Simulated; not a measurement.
Input:

P2O5:
```yaml
crystal:
  lattice:
    - [9.72260, 0.00000, 0.00000]
    - [0.00000, 4.94946, 0.00000]
    - [0.00000, 0.00000, 7.42011]
  atoms:
    - { symbol: P, position: [0.24992, 0.25000, 0.71425] }
    - { symbol: P, position: [0.75008, 0.75000, 0.28575] }
    - { symbol: P, position: [0.25008, 0.75000, 0.21425] }
    - { symbol: P, position: [0.74992, 0.25000, 0.78575] }
    - { symbol: P, position: [0.39301, 0.25000, 0.35113] }
    - { symbol: P, position: [0.60699, 0.75000, 0.64887] }
    - { symbol: P, position: [0.10699, 0.75000, 0.85113] }
    - { symbol: P, position: [0.89301, 0.25000, 0.14887] }
    - { symbol: O, position: [0.27563, 0.25000, 0.50092] }
    - { symbol: O, position: [0.72437, 0.75000, 0.49908] }
    - { symbol: O, position: [0.22437, 0.75000, 0.00092] }
    - { symbol: O, position: [0.77563, 0.25000, 0.99908] }
    - { symbol: O, position: [0.36642, 0.25000, 0.83739] }
    - { symbol: O, position: [0.63358, 0.75000, 0.16261] }
    - { symbol: O, position: [0.13358, 0.75000, 0.33739] }
    - { symbol: O, position: [0.86642, 0.25000, 0.66261] }
    - { symbol: O, position: [0.53749, 0.25000, 0.40577] }
    - { symbol: O, position: [0.46251, 0.75000, 0.59423] }
    - { symbol: O, position: [0.96251, 0.75000, 0.90577] }
    - { symbol: O, position: [0.03749, 0.25000, 0.09423] }
    - { symbol: O, position: [0.14695, 0.99867, 0.72505] }
    - { symbol: O, position: [0.85305, 0.00133, 0.27495] }
    - { symbol: O, position: [0.35305, 0.00133, 0.22505] }
    - { symbol: O, position: [0.64695, 0.99867, 0.77495] }
    - { symbol: O, position: [0.64695, 0.50133, 0.77495] }
    - { symbol: O, position: [0.35305, 0.49867, 0.22505] }
    - { symbol: O, position: [0.85305, 0.49867, 0.27495] }
    - { symbol: O, position: [0.14695, 0.50133, 0.72505] }
```

This is the PBE-relaxed structure. Cartesian axes are those of the cell as given.

Q: All from PBE in a plane-wave PAW code, unless another level is named. Give the formation energy from the elements (no fitted shifts).

A: -1.90 eV/atom.

Q: Next, the conduction-band minimum?

A: at Γ.

Q: What about the valence-band maximum?

A: on the Γ–Z line, 46 % of the way from Γ (k = 0.000, 0.000, 0.229).

Space group Pnma. The first step of the workflow began from a Materials Project structure, measured or hypothetical; the Crystallography Open Database files this formula in space group No. 62, but the cells were not matched. Its standing as an ambient phase is unchecked. Symmetry was held in the PBE relaxation; its stability against distortions is not shown here. A crystal of weakly bound layers computed without a dispersion correction: the cell and the soft elastic constants depend strongly on that. The references are the lowest solids computed at this level, not always the standard phases (solids in place of the gases).

Potentials: the later of the program's two PAW sets.
